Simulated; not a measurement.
A starting guess for Ba:

```yaml
crystal:
  lattice:
    - [-2.51000, 2.51000, 2.51000]
    - [2.51000, -2.51000, 2.51000]
    - [2.51000, 2.51000, -2.51000]
  atoms:
    - { symbol: Ba, position: [0.00000, 0.00000, 0.00000] }
```

Problem. What pressure does r²SCAN+D4 in a plane-wave PAW code find here?

Solution. 0.2 GPa.

Problem. Cell and atoms are relaxed under the start's symmetry. What changes?

Solution. The volume grows by 1.8 % and the energy changes by -1 meV/atom; space group Im-3m. Structure at the end of this first relaxation, on a coarse k-mesh:
```yaml
crystal:
  lattice:
    - [-2.52526, 2.52526, 2.52526]
    - [2.52526, -2.52526, 2.52526]
    - [2.52526, 2.52526, -2.52526]
  atoms:
    - { symbol: Ba, position: [0.00000, 0.00000, 0.00000] }
```

The cell was relaxed with r²SCAN+D4 under the symmetry of its start. The pairwise dispersion correction was not fitted to metals. Scalar-relativistic: spin–orbit coupling is off unless named, which matters more the heavier the elements.

Potentials: the earlier of the program's two PAW sets. The files were generated under PBE; for other functionals the program regenerates the frozen cores, and for LDA and PBEsol the local potential too.
